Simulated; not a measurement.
The elements of this relaxed trial crystal are hidden behind letters.

```
lattice vectors (Å)
   4.3321    0.0000    0.0000
   0.0000    4.3321    0.0000
   0.0000    0.0000    4.3321
fractional positions
X 0.0000 0.0000 0.5000
X 0.5000 0.0000 0.0000
X 0.0000 0.5000 0.0000
Z 0.5000 0.5000 0.5000
Q 0.5000 0.5000 0.0000
Q 0.0000 0.5000 0.5000
Q 0.5000 0.0000 0.5000
Q 0.0000 0.0000 0.0000
```

All numbers below come from DFT PBE, scalar-relativistic, plane waves, PAW. Plane waves to 420 eV, a 10×10×10 mesh through Γ for the 8-atom cell and 0.10 eV Gaussian smearing; no spin polarisation.

```
Space group                                 : Pm-3m (No. 221)
Conventional cell                           : a = 4.332 Å
Volume per atom                             : 10.16 Å³
Density                                     : 7.67 g/cm³
Energy over the elements                    : −0.67 eV/atom
Gap on the 10×10×10 mesh of the 8-atom cell : 0 eV (a metal)
```

Energies are uncorrected and count from the elements' standard states at the same level.

**Question.** X is a d-block element of period 4, Z is a d-block element of period 6 and Q is a p-block element of period 2. Which elements are they?

**Answer.** X = Ti, Z = W, Q = C, so the formula is Ti3WC4. Density times volume gives a mean mass of 7.67 × 10.16/1.6605 = 46.9 u per atom, and this set has 46.9 u. Ti is surrounded by 6 C at 2.17 Å, 4 W at 3.06 Å and 8 Ti at 3.06 Å; W is surrounded by 6 C at 2.17 Å and 12 Ti at 3.06 Å; C on a site of symmetry 4/mmm has 2 W at 2.17 Å and 4 Ti at 2.17 Å; 1 more site not described. Other sets within the hints have nearly the same mass, so mass alone doesn't settle it; this one was computed.

These runs have no spin–orbit coupling, which can matter for W. Symmetry constrained the relaxation, so the result can be a saddle point.

Wall times with 8 atoms in the input, where recorded: PBE single point (2 runs), 3.2 to 8.8 s each; PBE cell relaxation (2 runs), 19 to 40 s each. They ran on one thread of Intel Xeon Platinum 8259CL (Skylake/Cascade Lake). Launch command: `dft run input.yaml --threads 1 --pin off --max-ram 2560MiB --backend cpu --events-out ev --progress --plain --runs-dir out`. Each time covers all that its run computed. The hosts were shared, and the program was a development build.
